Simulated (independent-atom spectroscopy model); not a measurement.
Simulated: angle-resolved photoelectron peak ratio of a uniform film on a substrate, with effective attenuation lengths from TPP-2M inelastic mean free paths (nominal band gaps) corrected for elastic scattering by the single-scattering albedo, Dirac-Hartree-Slater cross sections, magic-angle geometry in the dipole approximation. Angles are from the surface normal. Film MoSe₂ (6.58 g/cm³) on SiC (3.21 g/cm³), photon energy 1486.7 eV, peaks Mo 3p3/2 (film) and C 1s (substrate).

Attenuation lengths: 1.67 nm for the film peak in the film, 1.81 nm for the substrate peak in the film and 2.32 nm in the substrate.

Question: The model is R = R∞·[1 − exp(−d/(L_f cos θ))]/exp(−d/(L_s cos θ)), with L_f and L_s the lengths of the film and substrate peaks in the film, and R∞ = 1.413 the ratio of the two bulk signals. How thick is the film?

```
emission angle (°)  film/substrate ratio
                 0                  1.56
                10                  1.60
                20                  1.70
                30                  1.91
                40                  2.29
                45                  2.59
                50                  3.02
                55                  3.66
```

Answer: d = 1.3 nm. At normal emission 1 − exp(−d/L_f) = 0.540 and exp(−d/L_s) = 0.488, which gives R ≈ 1.56.
